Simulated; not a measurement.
LiBr (rock salt), relaxed with PBE (plane waves, PAW): a = b = c = 5.511 Å, α = β = γ = 90.00°.

```
Item                             Value
-------------------------------  -----
gap (eV)                          4.91
ΔH_f (eV/atom)                   -1.54
B₀ by P(V) fit (GPa)              25.7
electron conductivity mass (mₑ)   0.35
```

**Question.** The same phase is relaxed and computed with LDA in the same code. What are the cell and these values now?

**Answer.** a = 5.310 Å, b = 5.310 Å, c = 5.310 Å, α = 90.00°, β = 90.00°, γ = 90.00°.

- gap (eV) = 5.14
- ΔH_f (eV/atom) = -1.60
- B₀ by P(V) fit (GPa) = 33.3
- electron conductivity mass (mₑ) = 0.34

All cells were relaxed under the symmetry of their starts (and spin orders); stability against distortions was not tested throughout. Spin–orbit coupling is left out wherever it is not named.

Potentials: the later of the program's two PAW sets.

The program is a plane-wave DFT code.

Formation energies count from the lowest solids of the elements computed at the same level, not from gases.
